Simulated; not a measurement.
Relaxed-ion elastic tensor of GaN (rock salt, Fm-3m) in GPa (Voigt order), DFT-PBEsol with PAW potentials; density 7.40 g/cm³, 9.39 Å³ per atom.

```
359  169  169  0.0  0.0  0.0
169  359  169  0.0  0.0  0.0
169  169  359  0.0  0.0  0.0
0.0  0.0  0.0  216  0.0  0.0
0.0  0.0  0.0  0.0  216  0.0
0.0  0.0  0.0  0.0  0.0  216
```

**Question.** Is the crystal mechanically stable?

**Answer.** Yes: the smallest eigenvalue of C is 190 GPa.

**Question.** Work out the Voigt, Reuss and Hill averages.

**Answer.** K_V = 232, K_R = 232, K_H = 232; G_V = 168, G_R = 143, G_H = 155 GPa.

**Question.** Give Young's modulus, Poisson's ratio, Pugh's ratio and the universal anisotropy index.

**Answer.** E = 9KG/(3K + G) = 381 GPa; ν = 0.23; K/G = 1.49 (brittle by the Pugh limit of 1.75); A_U = 5G_V/G_R + K_V/K_R − 6 = 0.86.

**Question.** Estimate the sound speeds and the Debye temperature.

**Answer.** v_l = √((K + 4G/3)/ρ) = 7700 m/s, v_t = √(G/ρ) = 4580 m/s, mean 5070 m/s; Θ = (h/k)(3n/4πV)^(1/3) v_m = 716 K.

**Question.** Give the Zener ratio and Young's modulus along [100], [110] and [111].

**Answer.** A = 2C44/(C11 − C12) = 2.27; 1/E = S11 − 2(S11 − S12 − S44/2)Γ with Γ = 0, 1/4, 1/3 gives 251, 398, 495 GPa.

**Question.** Solve the Christoffel equation for the three sound speeds along [100], [110], [111].

**Answer.** Eigenvalues of C_ijkl n_j n_l equal ρv². In km/s, slowest first: [100] 5.40, 5.40, 6.96; [110] 3.58, 5.40, 8.05; [111] 4.28, 4.28, 8.38.

This is a known high-pressure phase of the composition, computed here at zero pressure and temperature. Symmetry was held in the PBEsol relaxation; phonons on a q-mesh show no instability.

Potentials: the later of the program's two PAW sets.
